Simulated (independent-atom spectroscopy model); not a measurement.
X-ray reflectivity of Ni / SrTiO₃

Calculated: specular X-ray reflectivity by Parratt recursion with Névot-Croce roughness and Henke factors; no beam divergence or background; θ is the grazing angle of incidence, not 2θ. Photon energy 8047.8 eV; layers from the top.

```tsv
layer	density (g/cm³)	thickness (nm)	roughness of its top (nm)
Ni	8.81	1.62	0.34
SrTiO₃	5.12	substrate	0.46
```

```
θ (°)  log₁₀ R
  0.1    -0.01
 0.15    -0.01
  0.2    -0.02
 0.25    -0.04
  0.3    -0.09
 0.35    -0.71
  0.4    -1.07
 0.45    -1.32
  0.5    -1.52
 0.55    -1.68
  0.6    -1.82
 0.65    -1.95
  0.7    -2.07
 0.75    -2.18
  0.8    -2.28
 0.85    -2.37
  0.9    -2.47
 0.95    -2.55
    1    -2.64
 1.05    -2.73
  1.1    -2.81
 1.15    -2.89
  1.2    -2.98
 1.25    -3.06
  1.3    -3.14
 1.35    -3.22
  1.4    -3.30
 1.45    -3.39
  1.5    -3.47
 1.55    -3.55
  1.6    -3.64
 1.65    -3.72
  1.7    -3.80
 1.75    -3.89
  1.8    -3.98
 1.85    -4.07
  1.9    -4.15
 1.95    -4.24
    2    -4.33
 2.05    -4.42
  2.1    -4.51
 2.15    -4.60
  2.2    -4.69
 2.25    -4.77
  2.3    -4.86
 2.35    -4.94
  2.4    -5.02
 2.45    -5.10
  2.5    -5.18
 2.55    -5.25
```

The reflectivity stays below one half from 0.35° on. Away from its ends the grid shows no minima deeper than 0.02 in log₁₀ R, and log₁₀ R is -5.2 at 2.55°.
